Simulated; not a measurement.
Monolayer W (flat honeycomb-type, P6/mmm in the vacuum cell, 2 atoms) under equal strain ε along x and y, atoms relaxed, the unnamed program at the PBE level (PAW). Strained cells keep size and symmetry, so buckling is not allowed; words on stability below refer to the unstrained layer.

```tsv
ε (%)	tension xx (N/m)
-4	-6.93
-2	-3.07
0	0.00
2	2.34
4	?
```

### Question
Fit the shown tensions and predict the withheld one.

### Answer
A parabola gives σ = 0.01 + 135.4ε + (-950)ε² N/m, whose slope estimates C11 + C12. At ε = 0.04 that is 3.91 N/m. The run itself gave 4.12 N/m.

The layer was typed in or built on a layer type; whether it exists free-standing was not checked. It is flat by the symmetry kept. The cell was relaxed with PBE under the symmetry of its start, as lowered by the spin order; whether a distortion lowers the energy is not shown. Spin order of the final state: antiferromagnetic, the lowest of the four orders tried on the unstrained layer (one ferromagnetic, two in doubled cells), not a proven ground state. Spin–orbit coupling is left out wherever it is not named.

Potentials: the later of the program's two PAW sets.
